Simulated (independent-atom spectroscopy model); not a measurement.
**Neutron scattering length density of YbSi₂Ni**

Material: YbSi₂Ni, density 7.233 g/cm³ (from a DFT-relaxed cell). Computed from tabulated neutron scattering lengths and cross sections; absorption goes as the wavelength, and magnetic scattering is left out.

Input settings:

```yaml
task: "neutron"
elements: ["Yb", "Si", "Ni"]
counts: [1, 2, 1]
density: 7.233   # g/cm^3
wavelength: 10.0   # A
hydrogen: "none present"
```

Wavelength 10 Å.

```
Scattering length density                                : 4.69 × 10⁻⁶ Å⁻²
Critical q                                               : 0.0154 Å⁻¹
Absorption coefficient                                   : 3.33 cm⁻¹
Incoherent coefficient                                   : 0.139 cm⁻¹
N × coherent cross section (no crystal structure)        : 0.560 cm⁻¹
1/e length, absorption and incoherent                    : 2.88 mm
X-ray scattering length density at Cu Kα (rₑNΣf₁, Henke) : 49.5 × 10⁻⁶ Å⁻²
```
